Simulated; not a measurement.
Phonons of a relaxed structure of W by density-functional perturbation theory (low response-accuracy setting, no LO–TO term) at Γ and zone-boundary points with q components 0 or ½ of the primitive reciprocal vectors. Level of theory: PBE (plane waves to 420 eV, PAW, scalar-relativistic). Γ-centred k-mesh 20×20×20, Fermi–Dirac smearing 0.05 eV. The values are rounded to 5 cm⁻¹; in metals and narrow-gap cells they move by 10 % and more with mesh and smearing.

```
W
1.0
   -1.59182     1.59182     1.59182
    1.59182    -1.59182     1.59182
    1.59182     1.59182    -1.59182
W
1
Direct
  0.00000   0.00000   0.00000
```

Space group Im-3m (No. 229), bcc (W type).

| q | wavenumbers (cm⁻¹; i marks imaginary) |
|---|---|
| Γ | 0 (×3) |
| N (½, 0, 0) | 135, 145, 215 |
| H (½, ½, ½) | 180 (×3) |

No instability shows at these points (nothing beyond 15i cm⁻¹, the threshold used here). Other wavevectors were not sampled, so this does not prove stability.

No spin polarisation in the result.
